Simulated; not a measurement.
C:
```
CELL_PARAMETERS angstrom
      1.25160     0.72261     6.21281
     -1.25160     0.72261     6.21281
      0.00000    -1.44522     6.21281
ATOMIC_POSITIONS crystal
  C  0.73567 0.73567 0.73567
  C  0.81935 0.81935 0.81935
  C  0.18065 0.18065 0.18065
  C  0.26433 0.26433 0.26433
  C  0.95879 0.95879 0.95879
  C  0.04121 0.04121 0.04121
```

Relaxed with PBEsol.

Question: Give the optical modes at the zone centre with their infrared activity from DFPT, plane-wave PAW PBEsol.

Answer: Transverse frequencies, without the LO–TO term; a row sums one degenerate level.

```csv
ω (cm⁻¹),degeneracy,IR ((D/Å)²/amu),activity,symmetry
464,2,0.00,IR-inactive,Eu
478,2,0.00,IR-inactive,Eg
878,1,0.00,IR-inactive,A1g
885,1,0.00,IR-inactive,A2u
1220,2,0.00,IR-inactive,Eg
1236,2,0.00,IR-inactive,Eu
1276,1,0.00,IR-inactive,A1g
1282,1,0.00,IR-inactive,A2u
1305,1,0.00,IR-inactive,A1g
1309,2,0.00,IR-inactive,Eg
```

Space group R-3m. The start of the workflow was typed in or built on a structure type; the Crystallography Open Database files this formula in space group No. 166, but the cells were not matched. It is not the phase usual at ambient conditions (space group No. 194, 227). The PBEsol relaxation kept the symmetry of its start; of distortions, only those at the zone centre were tested.

Potentials: the later of the program's two PAW sets.
